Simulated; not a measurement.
PW:
```xyz
2
Lattice="2.9859 0.0000 0.0000 0.0000 2.9859 0.0000 0.0000 0.0000 2.9859" Properties=species:S:1:pos:R:3 pbc="T T T"
W      0.0000     0.0000     0.0000
P      1.4930     1.4930     1.4930
```

Relaxed with PBEsol. Special points in fractions of this cell's reciprocal vectors: Γ (0.000, 0.000, 0.000); X (0.000, 0.500, 0.000); M (0.500, 0.500, 0.000); R (0.500, 0.500, 0.500).

Task: List the band energies nearest the Fermi level at these points for PBEsol in a plane-wave PAW code.

Result: In eV from the Fermi level; about four levels below and three above (degenerate sets whole), none deeper than 8.9 eV; points with the same levels are listed once.

| k | below | above |
|---|---|---|
| Γ | -4.38 -4.38 | 0.04 0.04 0.04 |
| X | -3.10 -3.10 -3.02 | 2.26 3.76 4.66 |
| M | -5.34 -5.34 -4.27 -0.87 -0.87 | 2.02 2.96 4.15 |
| R | -8.07 -7.67 -7.67 -7.67 | 2.95 2.95 2.95 |

Space group Pm-3m (CsCl type). A made-up cell: these elements were put on the sites of a structure type; neither database checked (COD, Materials Project) lists it. COD files the formula under space group No. 62. Whether it is the stable phase at ambient conditions was not checked. Symmetry was held in the PBEsol relaxation; its stability against distortions is not shown here. No spin polarisation was allowed. Spin–orbit coupling is left out wherever it is not named.

Potentials: the earlier of the program's two PAW sets. The files were generated under PBE; for other functionals the program regenerates the frozen cores, and for LDA and PBEsol the local potential too.
